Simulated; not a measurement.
CF4 in space group C2/c (No. 15; F on 8f, C on 4e, F on 8f) under volume change, LDA (plane waves, PAW), shape and atoms relaxed at each volume.

```csv
V (Å³/atom),E − E(relaxed) (meV/atom),P (GPa),gap on the k-mesh (eV)
10.305,4.1,1.51,9.80
10.645,1.6,0.86,9.69
10.984,___,___,___
11.324,0.0,-0.01,9.50
11.664,___,___,___
12.003,1.1,-0.50,9.35
12.343,2.4,-0.66,9.28
```

Q: Some entries are withheld; supply them.

A: 
- 10.984, E − E(relaxed) (meV/atom): 0.4
- 10.984, P (GPa): 0.37
- 10.984, gap on the k-mesh (eV): 9.59
- 11.664, E − E(relaxed) (meV/atom): 0.3
- 11.664, P (GPa): -0.33
- 11.664, gap on the k-mesh (eV): 9.42

Q: What does a third-order Birch–Murnaghan fit give for V₀, B₀ and B′?

A: V₀ = 11.31 Å³/atom, B₀ = 11.1 GPa, B′ = 8.5.

Q: How does the gap respond to pressure near equilibrium?

A: dE_g/d ln V ≈ -2.9 eV, so dE_g/dP = −(dE_g/d ln V)/B₀ ≈ 260 meV/GPa (for the gap sampled on this mesh).

The workflow started from an entry of the Crystallography Open Database (COD). The LDA relaxation kept the symmetry of its start; phonons on a q-mesh show no instability. The substance is a gas or liquid at ambient conditions. A crystal of weakly bound molecules computed without a dispersion correction: the cell and the soft elastic constants depend strongly on that.

Potentials: the later of the program's two PAW sets.
